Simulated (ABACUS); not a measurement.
Set-up for a self-consistent single point of CdSe (P6_3mc, 8 atoms in the cell; from Materials Project mp-1070, changed as shown).

```
CdSe
1.0
    4.43301     0.00000     0.00000
    0.00000     7.67820     0.00000
    0.00000     0.00000     7.23164
Cd Se
4 4
Direct
  0.50000   0.16667   0.49995
  0.00000   0.33333   0.99995
  0.00000   0.66667   0.49995
  0.50000   0.83333   0.99995
  0.50000   0.16667   0.87591
  0.00000   0.33333   0.37591
  0.00000   0.66667   0.87591
  0.50000   0.83333   0.37591
```

Computed with PBE, numerical atomic orbitals SZP (confined pseudo-atomic orbitals with Gaussian additions; energy shift 0.01 Ry), PseudoDojo 0.5 standard norm-conserving PBE (tails mended) pseudopotentials (ABACUS).

ABACUS settings:

* **basis**: SZP numerical atomic orbitals, energy shift 0.01 Ry
* **KPT**: Gamma 4 2 2 0 0 0
* **basis_type**: lcao
* **ecutwfc**: 100 Ry
* **smearing_method**: fd
* **smearing_sigma**: 0.00367493 Ry
* **potentials**: PseudoDojo 0.5 standard norm-conserving PBE (tails mended)
* **symmetry**: 1
* **symmetry_prec**: 1e-05
* **ks_solver**: scalapack_gvx
* **scf_nmax**: 100
* **scf_thr**: 1.0e-07
* **mixing_type**: broyden

Results:

```
Quantity                                                  Result
------------------------------------------------  --------------
Number of valence electrons                                  144
Number of bands                                               87
Number of k-points after the program's reduction              12
Size of the basis                                            164
Number of SCF iterations                                       8
Free energy E − TS                                -32281.9826 eV
Top of the valence band (on the code's own zero)         6.53 eV
Gap on the k-point mesh                                  0.66 eV
Pressure                                               -1.21 GPa
```

Stress (GPa, positive for compression):
```
-1.07   0.00   0.00
 0.00  -1.21   0.00
 0.00   0.00  -1.36
```

The gap is read on the k-point mesh of the run and can differ from the gap over the whole zone at this level.

For comparison: a first run was changed to give this one (lattice scaled by 1.02), and from it to this one the free energy goes down by 1.7 meV/atom, the pressure goes from 1.69 to -1.21 GPa and the gap on the mesh goes from 0.858 to 0.657 eV.

The atom-centred basis is finite, which shifts total energies, pressures and gaps against plane waves. A single-zeta basis is rough, for pressures and forces above all. The structure comes from a collection of computed structures, made at another level of theory; the collection holds predicted forms beside known ones.

Cost on one core: very roughly 22 core-seconds.

The atomic orbitals were generated for these runs; they are not ABACUS's published sets and were checked against plane waves on a few crystals only.

“Tails mended”: in these copies of the files the far tail of each local potential was reset to the Coulomb form.
